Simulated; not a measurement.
AlB₂:
Space group P6/mmm (No. 191); a = 3.009 Å, b = 3.009 Å, c = 3.280 Å, α = 90.00°, β = 90.00°, γ = 120.00°

```json
[
 {"atom": "Al", "site": "1a", "symmetry": "6/mmm", "x": "0.0000", "y": "0.0000", "z": "0.0000"},
 {"atom": "B", "site": "2d", "symmetry": "-6m2", "x": "0.3333", "y": "0.6667", "z": "0.5000"}
]
```

Relaxed at zero pressure with PBE in a plane-wave PAW code.

Task: The volume is lowered by 3 % and shape and atoms relax at that volume. What pressure results, and how do the axes share the change?

Result: 5.8 GPa; a -0.9 %, b -0.9 %, c -1.3 %; the energy rises by 5 meV/atom.

Task: Give the new structure.

Result: 
Space group P6/mmm (No. 191); a = b = 2.982 Å, c = 3.238 Å, α = β = 90.00°, γ = 120.00°

| atom | site | symmetry | x | y | z |
|---|---|---|---|---|---|
| Al | 1a | 6/mmm | 0.0000 | 0.0000 | 0.0000 |
| B | 2d | -6m2 | 0.3333 | 0.6667 | 0.5000 |

The phase is kept; no other phase was compared at this pressure.

The cell was relaxed with PBE under the symmetry of its start.

Potentials: the earlier of the program's two PAW sets.
